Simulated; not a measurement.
Li2O:
```yaml
crystal:
  lattice:
    - [0.00000, 2.28369, 2.28369]
    - [2.28369, 0.00000, 2.28369]
    - [2.28369, 2.28369, 0.00000]
  atoms:
    - { symbol: O, position: [0.00000, 0.00000, 0.00000] }
    - { symbol: Li, position: [0.25000, 0.25000, 0.25000] }
    - { symbol: Li, position: [0.75000, 0.75000, 0.75000] }
```

Relaxed with HSE06.

Question: Give charges and volumes of the independent atoms from Bader basins, DFT-HSE06 with PAW potentials.

Answer: 

```
atom  Bader charge (e)  Bader volume (Å³)
----  ----------------  -----------------
O1               -1.73               18.1
Li2              +0.86                2.9
```

Space group Fm-3m (anti-fluorite). The cell was relaxed with HSE06 under the symmetry of its start.

Potentials: the later of the program's two PAW sets.
